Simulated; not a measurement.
Q: AlRu (CsCl type, Pm-3m) is relaxed with the unnamed program at the PBEsol level (PAW). What lattice parameters of the conventional cell result?

A: a = 2.976 Å.

The PBEsol relaxation kept the symmetry of its start; of distortions, only those at the zone centre were tested. The run is not spin-polarised.

Potentials: the later of the program's two PAW sets.
